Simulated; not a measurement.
A starting guess for BC5:

```xyz
6
Lattice="2.5600 0.0000 0.0000 -1.2800 2.2170 0.0000 0.0000 0.0000 6.3734" Properties=species:S:1:pos:R:3 pbc="T T T"
B      0.0000     0.0000     0.0000
C      0.0000     1.4780     0.7335
C      0.0000     1.4780     2.2785
C      1.2800     0.7390     2.7285
C      1.2800     0.7390     4.2734
C      0.0000     0.0000     4.7234
```

Question: What pressure and largest force component does plane-wave PAW r²SCAN find here?

Answer: -4.1 GPa and 2.91 eV/Å.

Question: Cell and atoms are relaxed under the start's symmetry. What changes?

Answer: The volume shrinks by 1.2 % and the energy changes by -35 meV/atom; space group P3m1. Structure at the end of this first relaxation, on a coarse k-mesh:
```xyz
6
Lattice="2.5437 0.0000 0.0000 -1.2719 2.2029 0.0000 0.0000 0.0000 6.3785" Properties=species:S:1:pos:R:3 pbc="T T T"
B      0.0000     0.0000     0.0195
C      0.0000     1.4686     0.7129
C      0.0000     1.4686     2.2055
C      1.2719     0.7343     2.7383
C      1.2719     0.7343     4.2816
C      0.0000     0.0000     4.7911
```

The start of the workflow was typed in or built on a structure type; the Crystallography Open Database copy checked does not list it. Whether it is the stable phase at ambient conditions was not checked. Symmetry was held in the r²SCAN relaxation; its stability against distortions is not shown here. Its formation energy is positive at this level, so the cell may be metastable or incomplete.

Potentials: the earlier of the program's two PAW sets. The files were generated under PBE; for other functionals the program regenerates the frozen cores, and for LDA and PBEsol the local potential too.
